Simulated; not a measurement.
HfO₂ (P4_2/nmc), relaxed with PBE (plane waves, PAW): a = 3.6048 Å, b = 3.6048 Å, c = 5.2648 Å, α = 90.00°, β = 90.00°, γ = 90.00°.

| Item | Value |
|---|---|
| gap (eV) | 4.67 |
| ΔH_f (eV/atom) | -3.39 |
| B₀ by P(V) fit (GPa) | 165 |
| electron conductivity mass (mₑ) | 0.93 |

### Question
The same phase is relaxed and computed with LDA in the same code. What are the cell and these values now?

### Answer
a = 3.537 Å, b = 3.537 Å, c = 5.103 Å, α = 90.00°, β = 90.00°, γ = 90.00°.

- gap (eV): 4.49
- ΔH_f (eV/atom): -3.63
- B₀ by P(V) fit (GPa): 214
- electron conductivity mass (mₑ): 0.82

Not the usual ambient phase: HfO2, P4_2/nmc (Hf on 2a, O on 4d). All cells were relaxed under the symmetry of their starts (and spin orders); stability against distortions was not tested throughout. Named crystals with no word on spin ran without spin polarisation. Scalar-relativistic: spin–orbit coupling is off unless named, which matters more the heavier the elements.

Potentials: the earlier of the program's two PAW sets. The files were generated under PBE; for other functionals the program regenerates the frozen cores, and for LDA and PBEsol the local potential too.

The program is a plane-wave DFT code.

Formation energies count from the lowest solids of the elements computed at the same level, not from gases.
